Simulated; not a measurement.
Li2S:
Space group Fm-3m (No. 225); a = 5.6904 Å, b = 5.6904 Å, c = 5.6904 Å, α = 90.00°, β = 90.00°, γ = 90.00°

```tsv
atom	site	symmetry	x	y	z
Li	8c	-43m	0.2500	0.2500	0.2500
S	4a	m-3m	0.0000	0.0000	0.0000
```
(The calculation used a cell of 3 atoms; values per cell refer to that cell.)

Relaxed with r²SCAN.

Question: Decompose the optical modes at the zone centre into irreducible representations, and say which are infrared and Raman allowed.

Answer: Point group m-3m: Γ_opt = T1u + T2g. Infrared: T1u. Raman: T2g.

Question: Assign frequencies (DFPT, the unnamed program at the r²SCAN level (PAW); without the LO–TO term).

Answer: T1u 333, T2g 384 cm⁻¹.

Symmetry was held in the r²SCAN relaxation; phonons on a q-mesh show no instability.

Potentials: the later of the program's two PAW sets.
